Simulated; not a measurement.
Ga₂O₃ (corundum, space group No. 167) at seven volumes, the unnamed program at the r²SCAN level (PAW), shape and atoms relaxed at each. One row is withheld.

```csv
V (Å³/atom),P (GPa),gap on the k-mesh (eV)
8.773,?,?
9.063,16.57,4.26
9.352,7.61,3.90
9.641,-0.01,3.56
9.930,-6.48,3.23
10.220,-11.98,2.92
10.509,-16.65,2.63
```

**Question.** Fit the shown pressures and predict the withheld one.

**Answer.** P = (3/2)B₀(x^(7/2) − x^(5/2))[1 + (3/4)(B′ − 4)(x − 1)] with x = (V₀/V)^(2/3). Least squares on the six rows gives V₀ = 9.641 Å³/atom, B₀ = 234 GPa, B′ = 4.45. At V = 8.773, x = 1.0649 and P = 27.25 GPa. The run itself gave 27.08 GPa.

**Question.** Do the same for the gap.

**Answer.** A parabola in y = ln(V/V₀) gives E_g = 3.56 + (-11.1)y + (4)y² eV; at y = -0.0943 that is 4.64 eV. The run gave 4.64 eV.

Space group R-3c (corundum). The cell was relaxed with r²SCAN under the symmetry of its start. Scalar-relativistic: spin–orbit coupling is off unless named, which matters more the heavier the elements.

Potentials: the later of the program's two PAW sets.
